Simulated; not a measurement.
Relaxed hypothetical Zn₂BiN₃ (space group Cmc2_1):

```yaml
crystal:
  lattice:
    - [5.08390, -2.90993, 0.00000]
    - [5.08390, 2.90993, 0.00000]
    - [0.00000, 0.00000, 5.51027]
  atoms:
    - { symbol: Zn, position: [0.65990, 0.99267, 0.70446] }
    - { symbol: Zn, position: [0.34010, 0.00733, 0.20446] }
    - { symbol: Zn, position: [0.00733, 0.34010, 0.70446] }
    - { symbol: Zn, position: [0.99267, 0.65990, 0.20446] }
    - { symbol: Bi, position: [0.68743, 0.31257, 0.19579] }
    - { symbol: Bi, position: [0.31257, 0.68743, 0.69579] }
    - { symbol: N, position: [0.67010, 0.98214, 0.07123] }
    - { symbol: N, position: [0.32990, 0.01786, 0.57123] }
    - { symbol: N, position: [0.01786, 0.32990, 0.07123] }
    - { symbol: N, position: [0.98214, 0.67010, 0.57123] }
    - { symbol: N, position: [0.67567, 0.32433, 0.59254] }
    - { symbol: N, position: [0.32433, 0.67567, 0.09254] }
```

A phonon eigenvector at Γ is frozen into this cell: atom i moves by Q times the vector below, so Q is the largest atomic displacement, in Å. The cell is held.

| atom | x | y | z |
|---|---|---|---|
| Zn1 | 0.483 | 0.074 | 0.873 |
| Zn2 | -0.483 | -0.074 | 0.873 |
| Zn3 | 0.483 | -0.074 | -0.873 |
| Zn4 | -0.483 | 0.074 | -0.873 |
| Bi5 | 0.196 | 0.000 | 0.000 |
| Bi6 | -0.196 | 0.000 | 0.000 |
| N7 | -0.185 | 0.366 | 0.432 |
| N8 | 0.185 | -0.366 | 0.432 |
| N9 | -0.185 | -0.366 | -0.432 |
| N10 | 0.185 | 0.366 | -0.432 |
| N11 | 0.234 | 0.000 | 0.000 |
| N12 | -0.234 | 0.000 | 0.000 |

Method: PBEsol (plane waves to 420 eV, PAW, scalar-relativistic). k mesh 5×5×5 (Γ-centred), Fermi-Dirac smearing 0.05 eV. Energies are smeared free energies. With partly filled bands, energies and forces of such displacements shift with the k mesh and the smearing. At this level Zn2BiN3 has a gap of only about 0.03 eV, less than the smearing width. Spin-orbit coupling is left out, though Bi is heavy. Zn2BiN3 was placed on the given prototype; in this space group it isn't among the measured cells at hand, so it is a hypothetical phase, unless it forms under other conditions. Zn2BiN3 was relaxed with its symmetry unable to fall. ΔE is measured from the undisplaced structure.

The scan covers Q from -0.100 to 0.100 Å in 13 points.

Which space group does the distorted structure have?

P2_1 (No. 4), lowered from Cmc2_1.

Is the energy the same for equal positive and negative displacements?

Even: the same for both signs.

What is the energy change at Q = 0.100 Å?

114 meV/cell.

What harmonic wavenumber does the curvature at Q = 0 give?

144 cm⁻¹.

(For displaced atoms, the force is minus the slope of the energy, and its curvature is a force constant, which sets phonon frequencies.)
